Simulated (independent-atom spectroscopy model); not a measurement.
**PaBr₄: calculated X-ray and electron spectroscopy data**

Density 5.904 g/cm³ (from a cell in the Crystallography Open Database); formula mass 551 g/mol; mass fractions Pa 42.0 %, Br 58.0 %.

**Photon attenuation.** Mixture-rule values, computed from tabulated elemental coefficients (Elam et al. 2002): photoabsorption, coherent and incoherent scattering.

```
hν (keV)  μ/ρ (cm²/g)  half-value layer (mm)  photo (%)  coherent (%)  incoherent (%)
    2.54         1541               0.000762       99.5           0.5             0.0
   8.048        178.6                0.00657       97.7           2.3             0.0
   17.48        85.84                 0.0137       97.7           2.2             0.1
      20        60.04                 0.0196       97.2           2.6             0.1
    33.6        20.24                 0.0580       95.6           3.9             0.5
   59.54        4.495                  0.261       90.2           7.3             2.5
    88.6        1.623                  0.723       82.6          10.5             6.8
     100        1.205                  0.974       79.3          11.6             9.1
   122.1        2.040                  0.576       89.9           4.9             5.3
     511       0.1275                   9.21       38.4           5.6            56.0
```

**X-ray optical constants.** Computed refractive index n = 1 − δ + iβ (Henke tables, independent atoms, no near-edge structure). The attenuation length counts photoabsorption alone, and no critical angle is given where β exceeds 0.3 δ.

| hν (eV) | δ | β | attenuation length (μm) | critical angle (°) |
| --- | --- | --- | --- | --- |
| 89.4 | 8.695e-03 | 7.607e-03 | 0.145 | – |
| 392.4 | 3.086e-03 | 1.817e-03 | 0.138 | – |
| 524.9 | 1.905e-03 | 1.115e-03 | 0.169 | – |
| 1110 | 5.610e-04 | 1.857e-04 | 0.479 | – |
| 1740 | 2.427e-04 | 1.214e-04 | 0.467 | – |
| 2970 | 1.026e-04 | 2.159e-05 | 1.54 | 0.821 |
| 2984.3 | 1.016e-04 | 2.122e-05 | 1.56 | 0.817 |

The total electron density is 1.49 per Å³.

**Electron-excited X-ray lines.** Simulated for a thin foil from relativistic binary-encounter-Bethe cross sections with tabulated yields, Coster-Kronig feeding and branching; no absorption or detector response. Only a fixed set of main lines is modelled (Kα, Kβ; from Sc Lℓ, Lη, Lα, Lβ1-4,6,15, Lγ1-3; from Gd Mα and Mβ, which are rough), and Siegbahn partners within 80 eV are merged at their weighted mean. Lines under 0.5 % are left out.

Conditions: 80 keV beam, spectrum up to 10 keV.

Peaks as energy (keV) (assignment, relative intensity): 1.293 (Br Lℓ, 4.3), 1.339 (Br Lη, 1.6), 1.481 (Br Lα1,2, 100.0), 1.523 (Br Lβ6, 0.50), 1.526 (Br Lβ1, 42.9), 1.598 (Br Lβ3,4, 5.8), 3.086 (Pa Mα1,2, 42.4), 3.240 (Pa Mβ, 25.2).
